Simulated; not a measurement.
Computed properties of CeTaN3

CeTaN3:
```yaml
crystal:
  lattice:
    - [4.03604, 0.00000, 0.00000]
    - [0.00000, 4.03604, 0.00000]
    - [0.00000, 0.00000, 4.03604]
  atoms:
    - { symbol: Ce, position: [0.00000, 0.00000, 0.00000] }
    - { symbol: Ta, position: [0.50000, 0.50000, 0.50000] }
    - { symbol: N, position: [0.50000, 0.50000, 0.00000] }
    - { symbol: N, position: [0.50000, 0.00000, 0.50000] }
    - { symbol: N, position: [0.00000, 0.50000, 0.50000] }
```

Space group Pm-3m (No. 221), cubic perovskite; conventional cell a = 4.036 Å, b = 4.036 Å, c = 4.036 Å, α = 90.00°, β = 90.00°, γ = 90.00°.

Method: DFT-r²SCAN with PAW potentials. The cell and atoms are relaxed at this level. Other levels are named where they apply.

**Cell and energy**

| Property | Value |
|---|---|
| Volume per atom | 13.15 Å³ |
| Density | 9.17 g/cm³ |
| Formation energy from the elements (no fitted shifts) | -1.27 eV/atom |

**Electronic structure**

| Item | Result |
|---|---|
| Electronic character | no gap, with almost no states at the Fermi level (zero-gap or semimetallic) |
| Density of states at the Fermi level | 0.02 states/eV per atom (mean over ±0.08 eV) |
| Gap with spin–orbit coupling | none (metallic) |

**Magnetism**

| Quantity | Result |
|---|---|
| Magnetic order | non-magnetic (starting moments vanished) |

**Mechanics**

| Quantity | Result |
|---|---|
| Bulk modulus (Birch–Murnaghan fit) | 232 GPa |
| Pressure derivative B′ | 4.1 |

**Charges**

| Quantity | Result |
|---|---|
| Bader charges | Ce +2.09, Ta +2.71, N -1.60 e |

The start of the workflow was typed in or built on a structure type; neither database checked (COD, Materials Project) lists it. Whether it is the stable phase at ambient conditions was not checked. The cell was relaxed with r²SCAN under the symmetry of its start; whether a distortion lowers the energy is not shown. The workflow began spin-polarised and lost its moments. The 4f shell is in the valence. No Hubbard U is applied. A small band overlap can be real or an error of a semilocal functional. The references are the lowest solids computed at this level, not always the standard phases (solids in place of the gases). Scalar-relativistic: spin–orbit coupling is off unless named, which matters more the heavier the elements.

Potentials: the later of the program's two PAW sets.
